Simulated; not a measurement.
# Which starts lead to the lowest Sn₂HBr₃ cell?

These are results of DFT PBE, scalar-relativistic, plane waves, PAW, not measurements. Each cell gets a short relaxation within its symmetry: 420 eV, a coarse mesh through Γ, smearing of 0.15 eV, at most 16 steps to 0.08 eV/Å and 0.8 GPa. No spin polarisation. Energies are free energies per atom, good to about 0.1 eV/atom between metallic cells, end volumes are rough, and groups of ends are read at 0.1 Å.

The candidates are structure types from databases with the species swapped and cells proposed by chemical analogy, with guessed sizes.

| # | made from | sites | V start (Å³/atom) |
| --- | --- | --- | --- |
| 1 | CsAu3S2 cell (P-3m1) | Sn 2d; H 1b; Br 3e | 29.3 |
| 2 | Zr2CuSb3 cell (P-4m2) | Sn 2g; H 1a; Br 1b, 2g | 27.3 |
| 3 | Y2NiRu3 cell (R-3m) | Sn 6c; H 3b; Br 9e | 29.1 |
| 4 | Zr2As3S cell (P4mm) | Sn 1b, 1a; H 1a; Br 2c, 1b | 24.7 |
| 5 | Zr3HC2 cell (P-3m1) | Sn 2d; H 1a; Br 1b, 2d | 25.9 |
| 6 | proposed by analogy (P3m1) | Sn 1a, 1a; H 1b; Br 1b, 1c, 1c | 26.5 |
| 7 | ErCo3Ge2 cell (P6mm) | Sn 2b; H 1a; Br 3c | 25.8 |
| 8 | Ti2AlSi3 cell (Amm2) | Sn 2a, 2b; H 2a; Br 2b, 2a, 2b | 27.0 |
| 9 | Fe2AsS3 cell (Pm) | Sn 1b, 1a; H 1b; Br 1b, 1a, 1a | 22.5 |
| 10 | Li3MnAs2 cell (P-4m2) | Sn 2g; H 1d; Br 1b, 1a, 1c | 31.7 |
| 11 | NaH2Pd3 cell (Cmmm) | Sn 4i; H 2b; Br 2a, 4f | 23.7 |
| 12 | proposed by analogy (Pmn2_1) | Sn 2a, 2a; H 2a; Br 2a, 2a, 2a | 26.6 |
| 13 | proposed by analogy (P-4m2) | Sn 2g; H 1a; Br 1b, 1d, 1c | 26.6 |
| 14 | CsLi2F3 cell (I4/mmm) | Sn 4e; H 2a; Br 4d, 2b | 22.5 |
| 15 | Ag3AuS2 cell (R-3m) | Sn 6c; H 3b; Br 9d | 32.9 |
| 16 | Hf2SiAs3 cell (P-4m2) | Sn 2g; H 1b; Br 2g, 1a | 23.9 |
| 17 | K2NaCl3 cell (I4/mmm) | Sn 4e; H 2a; Br 4e, 2b | 27.6 |
| 18 | Gd2CoNi3 cell (P-6m2) | Sn 2h; H 1e; Br 1f, 1a, 1b | 30.8 |
| 19 | Zr2Al3Zn cell (R-3m) | Sn 6c; H 3a; Br 9d | 30.2 |
| 20 | proposed by analogy (P2_1/m) | Sn 2e, 2e; H 2e; Br 2e, 2e, 2e | 26.6 |
| 21 | Mo2SeS3 cell (P3m1) | Sn 1b, 1a; H 1b; Br 1a, 1a, 1b | 24.2 |
| 22 | LaAl2Ag3 cell (P6/mmm) | Sn 2c; H 1a; Br 3g | 27.3 |
| 23 | Rb3Br2Cl cell (I4/mmm) | Sn 4e; H 2b; Br 4e, 2a | 29.5 |
| 24 | Pr2SbAu3 cell (Pmm2) | Sn 1b, 1a; H 1d; Br 1c, 1c, 1d | 27.7 |
| 25 | Ba2H3Br cell (P-3m1) | Sn 2d; H 1b; Br 2d, 1a | 27.3 |
| 26 | proposed by analogy (P-4m2) | Sn 2g; H 1a; Br 1b, 2g | 26.5 |
| 27 | YB2Ir3 cell (C2/m) | Sn 4g; H 2a; Br 4f, 2d | 26.9 |
| 28 | Te3Mo2Se cell (P3m1) | Sn 1a, 1c; H 1a; Br 1c, 1c, 1a | 26.5 |
| 29 | Eu2Ge3Au cell (P-6m2) | Sn 2i; H 1a; Br 1b, 1c, 1d | 29.1 |
| 30 | Er2Ga3Cu cell (P3m1) | Sn 1b, 1b; H 1a; Br 1c, 1c, 1a | 27.0 |
| 31 | MnHg2Te3 cell (P3m1) | Sn 1a, 1c; H 1b; Br 1a, 1c, 1b | 33.6 |

Problem. Rank the ends, and say which starts fall together.

Solution. The lowest end has space group P2_1/m (No. 11) and 30.4 Å³/atom; only candidate 20 reaches it. The lowest start before relaxing, candidate 6, ends close behind. 4 other ends lie within 0.1 eV/atom of it, so the top isn't resolved yet.

```tsv
#	E start (eV/atom)	E end (eV/atom)	end group	V end (Å³/atom)	finished	same end as
20	0.23	0.00	P2_1/m	30.4	yes	-
9	0.81	0.02	Pm	32.8	stopped early	-
12	0.22	0.04	Pmn2_1	28.3	yes	-
6	0.16	0.05	P3m1	30.4	yes	-
30	0.73	0.09	P3m1	27.2	stopped early	-
8	0.63	0.10	Amm2	28.6	yes	-
14	2.11	0.11	I4/mmm	30.7	yes	-
11	1.36	0.14	Cmmm	30.9	yes	-
15	0.54	0.17	R-3m	37.9	yes	-
28	0.62	0.18	P3m1	31.1	yes	-
21	1.10	0.19	P3m1	32.0	yes	28
4	0.66	0.19	P4mm	32.3	yes	-
26	0.28	0.22	P-4m2	26.2	yes	-
16	0.45	0.22	P-4m2	26.3	yes	26
2	0.39	0.22	P-4m2	26.4	yes	26
10	0.26	0.24	P-4m2	29.7	yes	-
13	0.31	0.24	P-4m2	29.9	yes	10
31	0.79	0.37	P3m1	31.3	yes	-
25	0.82	0.37	P-3m1	26.9	yes	-
24	0.85	0.38	Pmm2	28.6	yes	-
5	0.51	0.41	P-3m1	28.1	yes	-
27	0.76	0.53	P6/mmm	34.6	yes	-
7	0.82	0.53	P6mm	34.4	yes	27
1	1.36	0.53	P6/mmm	34.3	yes	27
22	0.82	0.53	P6/mmm	33.9	yes	27
23	0.61	0.54	I4/mmm	29.6	yes	-
17	0.59	0.54	I4/mmm	28.6	yes	23
19	1.10	0.61	R-3m	28.1	yes	-
3	1.10	0.62	R-3m	27.9	yes	19
29	1.12	0.75	P-6m2	25.8	yes	-
18	1.10	0.75	P-6m2	25.6	yes	29
```

Energies count from the lowest end; groups are read at 0.1 Å. Cells stopped early, at the step cap or the time limit, are upper bounds. Ends are matched loosely, so a merged end can be a slightly distorted copy, and ends listed apart can be strained forms of one structure.

Weakly bound directions are ill-defined at this level, which has no dispersion term (P2_1/m, P3m1, Amm2), and this can change margins and order among such cells. With hydrogen, zero-point motion can shift such differences by 10 meV/atom or more. The runs shown took about 37 CPU minutes on Intel(R) Xeon(R) Processor @ 2.50GHz (Skylake/Cascade Lake), a shared host. Some types were kept out of the candidates beforehand, so the set may lack a known form.
